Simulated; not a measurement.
FeS₂:
```xyz
12
Lattice="5.4028 0.0000 0.0000 0.0000 5.4028 0.0000 0.0000 0.0000 5.4028" Properties=species:S:1:pos:R:3 pbc="T T T"
Fe     0.0000     0.0000     0.0000
Fe     2.7014     2.7014     0.0000
Fe     0.0000     2.7014     2.7014
Fe     2.7014     0.0000     2.7014
S      2.0801     2.0801     2.0801
S      4.7815     0.6213     3.3228
S      3.3228     4.7815     0.6213
S      0.6213     3.3228     4.7815
S      3.3228     3.3228     3.3228
S      0.6213     4.7815     2.0801
S      2.0801     0.6213     4.7815
S      4.7815     2.0801     0.6213
```

Relaxed with r²SCAN. Special points in fractions of this cell's reciprocal vectors: Γ (0.000, 0.000, 0.000); X (0.000, 0.500, 0.000); M (0.500, 0.500, 0.000); R (0.500, 0.500, 0.500); X1 (0.500, 0.000, 0.000).

List the band energies nearest the valence-band maximum at these points for r²SCAN (plane waves, PAW).

In eV from the valence-band maximum; about four levels below and three above (degenerate sets whole), none deeper than 8.9 eV; points with the same levels are listed once.

```tsv
k	below	above
Γ	-0.16 -0.16 -0.16 -0.07	0.91 2.02 2.02 2.02
X	-0.13 -0.13 -0.01 -0.01	2.08 2.08 2.09 2.09
M	-0.11 -0.11 -0.11 -0.11	2.29 2.29 2.29 2.29
R	-0.35 -0.35 -0.35 -0.35	2.03 2.03 2.03 2.03
```

Space group Pa-3. The cell was relaxed with r²SCAN under the symmetry of its start. The workflow began spin-polarised and lost its moments.

Potentials: the later of the program's two PAW sets.
